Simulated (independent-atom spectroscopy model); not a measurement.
# Electron backscattering and penetration of CdBr₂

Material: CdBr₂, density 5.376 g/cm³ (from a cell in the Crystallography Open Database). Monte Carlo simulation with 6000 electron tracks, free-atom Dirac elastic cross sections and the Joy-Luo stopping power; no straggling, secondaries or channelling.

Input settings:

```yaml
task: "sem"
elements: ["Cd", "Br"]
counts: [1, 2]
density: 5.376   # g/cm^3
beam_energy: [7, 15, 25]   # keV
tilt: 70   # deg
```

Beam tilt 70° from the normal.

```csv
beam (keV),backscatter coefficient,mean exit energy / beam energy,depth holding 99 % of tracks (nm),median deposition depth (nm),radius holding 90 % of exits (nm)
7,0.60,0.81,280,67,170
15,0.62,0.83,940,240,550
25,0.64,0.84,2200,560,1300
```

Run: 0.67 s of CPU time on 1 thread of Intel(R) Xeon(R) Processor @ 2.60GHz (shared host), peak memory 0.87 GiB.
